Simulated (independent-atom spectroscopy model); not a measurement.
## SmFe₃: electron backscattering and penetration

Material: SmFe₃, density 8.328 g/cm³ (from a DFT-relaxed cell). Monte Carlo simulation with 6000 electron tracks, free-atom Dirac elastic cross sections and the Joy-Luo stopping power; no straggling, secondaries or channelling.

Beam tilt 0° from the normal.

```csv
beam (keV),backscatter coefficient,mean exit energy / beam energy,depth holding 99 % of tracks (nm),median deposition depth (nm),radius holding 90 % of exits (nm)
3,0.35,0.71,59,18,29
5,0.34,0.71,130,38,62
7,0.35,0.71,210,64,110
```

Run: 0.50 s of CPU time on 1 thread of Intel(R) Xeon(R) Processor @ 2.60GHz (shared host), peak memory 0.87 GiB.
